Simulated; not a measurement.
CmSb in the zincblende structure

Computed with an electronic-structure code (plane waves, PAW, 500 eV cutoff): r²SCAN, scalar-relativistic, collinear spin, 6×6×3 k-mesh, Gaussian smearing of 0.05 eV. The datasets are the program's generated set soft_2.

```cif
data_structure
_symmetry_space_group_name_H-M 'P 1'
_symmetry_Int_Tables_number 1
_cell_length_a 4.9976
_cell_length_b 8.6561
_cell_length_c 9.9952
_cell_angle_alpha 30.000
_cell_angle_beta 60.000
_cell_angle_gamma 54.736
_cell_volume 176.52
loop_
_atom_site_label
_atom_site_type_symbol
_atom_site_fract_x
_atom_site_fract_y
_atom_site_fract_z
_atom_site_occupancy
Cm1 Cm 0.00000 0.00000 0.00000 1
Sb1 Sb 0.25000 0.25000 0.00000 1
Cm2 Cm 0.00000 0.00000 0.50000 1
Sb2 Sb 0.25000 0.25000 0.50000 1
```

This is a trial structure: such lanthanide and actinide compounds mostly take the rock-salt structure.

Magnetic state: antiferromagnetic, site spin moments Cm 6.92, -6.92 μB.

**Question.** Which orbitals make up the states within about 0.6 eV of each band edge?

**Answer.** Valence edge: Sb 5p 72 %, Cm 6d 22 %. Conduction edge: Cm 5f 86 %, Cm 6d 12 %. Shares are among the projected shells; the gap is 1.42 eV.

Density of states (tetrahedra, averaged over 0.5 eV; states/eV per cell of 4 atoms; energy in eV from the Fermi level; projections on Löwdin-orthogonalised atomic orbitals, summed over sites):

```
    E  total  Cm 5f up  Cm 5f down  Sb 5p  Cm 6d up  Cm 6d down
-4.10   28.0      13.8        13.8    0.3       0.0         0.0
-3.60    0.0       0.0         0.0    0.0       0.0         0.0
-3.10    0.9       0.0         0.0    0.5       0.1         0.1
-2.60    6.6       0.1         0.1    3.8       0.5         0.5
-2.10    1.5       0.0         0.0    0.9       0.2         0.2
-1.60    9.3       0.1         0.1    5.7       1.5         1.5
-1.10    5.7       0.1         0.1    4.1       0.6         0.6
-0.60    0.1       0.0         0.0    0.0       0.0         0.0
-0.10    0.0       0.0         0.0    0.0       0.0         0.0
 0.40    0.0       0.0         0.0    0.0       0.0         0.0
 0.90   12.9       4.6         4.6    0.1       1.5         1.5
 1.40   19.6       8.5         8.5    0.2       1.0         1.0
 1.90    4.4       0.2         0.2    0.2       1.7         1.7
 2.40    6.3       0.1         0.1    0.4       2.4         2.4
 2.90    4.3       0.1         0.1    0.2       1.6         1.6
 3.40    4.6       0.0         0.0    0.4       1.6         1.6
 3.90    3.9       0.0         0.0    0.5       1.0         1.0
```

Formal charges Cm³⁺, Sb³⁻ leave Cm³⁺ with an open 5f⁷ shell. A part-filled shell gives a gap only if something splits it: here on each such atom exchange fills one spin channel and leaves the other empty, so the half-filled shell acts almost as a closed one, and the gap is 1.42 eV.

Without a U the empty f levels lie too low, so this edge is partly the functional's doing; with a U it could pass to the Cm d band and the gap widen.

Hund's first rule gives Cm³⁺ with 7 f electrons 7 unpaired spins, a spin moment of 7 μB; the run has 6.92 μB on Cm (atomic spheres) and 7.10 f electrons on orthogonalised orbitals. The moment is close to the ion's, so in this run the shell is localised and nearly fully polarised.

Semilocal functionals without a U place occupied f levels too high and empty ones too low, so gaps that touch them come out too small. These numbers lack spin–orbit coupling. The run wasn't fully tested for a lower electronic state. Site moments are of spin, integrated over atomic spheres.

The run behind this (4 atoms in its input, 3 SCF iterations) needed 11 min (wall time) on 2 threads (processor not recorded). The program was a development build.
